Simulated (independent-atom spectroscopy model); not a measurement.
Model calculation of the refractive index n = 1 − δ + i β from Henke atomic scattering factors, independent atoms; the tables cover 30 eV to 30 keV.

The intended calculation: NbCoO₄, density 5.079 g/cm³, photon energy 8047.8 eV.

Problem. This was typed. What does the program do?

```yaml
formula: NbCoO4
density: -5.079   # g/cm3
photon_energy: 8047.8   # eV
```

Solution. It refuses the input: density must be positive. The density has a minus sign. The sound input gives δ = 1.474e-05 and β = 9.334e-07.
